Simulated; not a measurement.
Here is the system:

SnO2:
```cif
data_O4Sn2
_chemical_formula_sum 'Sn2 O4'
_space_group_name_H-M_alt 'P 1'
_space_group_IT_number 1
_cell_length_a 4.82747
_cell_length_b 4.82747
_cell_length_c 3.23816
_cell_angle_alpha 90.000
_cell_angle_beta 90.000
_cell_angle_gamma 90.000
loop_
_space_group_symop_operation_xyz
  'x, y, z'
loop_
_atom_site_label
_atom_site_type_symbol
_atom_site_fract_x
_atom_site_fract_y
_atom_site_fract_z
_atom_site_occupancy
Sn1 Sn 0.50000 0.50000 0.50000 1
Sn2 Sn 0.00000 0.00000 0.00000 1
O1 O 0.19343 0.80657 0.50000 1
O2 O 0.80657 0.19343 0.50000 1
O3 O 0.69343 0.69343 0.00000 1
O4 O 0.30657 0.30657 0.00000 1
```

This is the PBE-relaxed structure.

All from the unnamed program at the PBE level (PAW), unless another level is named. Estimate the Bader charges.

Sn +2.47, O -1.23 e.

Next, the electronic dielectric constant ε∞ (DFPT)?

4.76 (xx = yy), 5.04 (zz).

Space group P4_2/mnm (rutile). Symmetry was held in the PBE relaxation; phonons on a q-mesh show no instability. Spin–orbit coupling is left out wherever it is not named.

Potentials: the later of the program's two PAW sets.
